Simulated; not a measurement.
The relaxed structure here is a generated cell of Pb: the first start was made by placing the elements on the sites of a structure type, and the end was not matched to a known phase here, so it may be hypothetical. Known forms of Pb include space group No. 225.

A relaxed structure of Pb. Space group R-3m (No. 166). All values below come from r2SCAN (plane waves to 500 eV, PAW, scalar-relativistic).

```cif
data_Pb
_chemical_formula_sum 'Pb1'
_space_group_name_H-M_alt 'P 1'
_space_group_IT_number 1
_cell_length_a 3.23237
_cell_length_b 3.23237
_cell_length_c 3.23237
_cell_angle_alpha 82.832
_cell_angle_beta 82.832
_cell_angle_gamma 82.832
loop_
_space_group_symop_operation_xyz
  'x, y, z'
loop_
_atom_site_label
_atom_site_type_symbol
_atom_site_fract_x
_atom_site_fract_y
_atom_site_fract_z
_atom_site_occupancy
Pb1 Pb 0.50000 0.50000 0.50000 1
```

* **Volume per atom**: 33.04 Å³
* **Density**: 10.41 g/cm³
* **Band gap**: zero (metallic)
* **Density of states at the Fermi level**: about 0.56 states/eV/atom (0.05 eV Fermi–Dirac broadening, 15×15×15 k-mesh)
* **Shortest distances**: Pb–Pb 3.23 Å
* **k-mesh**: 15×15×15

Band energies at high-symmetry points (eV from the Fermi level; labels of this space group; no spin-orbit coupling), from −5 eV up to 3.7 eV:

```csv
point,energies
Γ,–
T,-4.40 -1.38 1.02 1.02
H2,-1.13 0.70 0.90
H0,-1.13 0.70 0.90
L,-4.22
S0,-2.50 -1.27
S2,-2.50 -1.27
F,-2.62 -1.22
```

No spin polarisation in the result.

The run could not lose the symmetry of its start: the end is stationary, and may be a saddle point rather than a minimum.
